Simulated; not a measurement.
SrTiO3 in space group I4/mcm (No. 140; Sr on 4b, O on 4a, Ti on 4c, O on 8h) is relaxed with HSE06 in a plane-wave PAW code. What lattice parameters of the conventional cell result?

a = 5.503 Å, c = 7.797 Å.

Give the free coordinates with the occupied sites.

In one choice of origin and axes:

```
atom  site  symmetry       x       y       z
----  ----  --------  ------  ------  ------
Sr      4b      -42m  0.0000  0.5000  0.2500
O       4a       422  0.0000  0.0000  0.2500
Ti      4c     4/m..  0.0000  0.0000  0.0000
O       8h      m.2m  0.2629  0.2371  0.0000
```

Is it a metal or does it have a gap at this level?

A gap of 3.39 eV, direct.

The workflow started from an entry of the Crystallography Open Database (COD), which files this formula under 2 space groups. It is not the phase usual at ambient conditions (space group No. 221). The cell was relaxed with HSE06 under the symmetry of its start; whether a distortion lowers the energy is not shown. The run is not spin-polarised. The hybrid was solved on a coarse mesh, the path and, where they were found, the r²SCAN edge points; its band edges are the extreme levels among these. Scalar-relativistic: spin–orbit coupling is off unless named, which matters more the heavier the elements.

Potentials: the later of the program's two PAW sets.
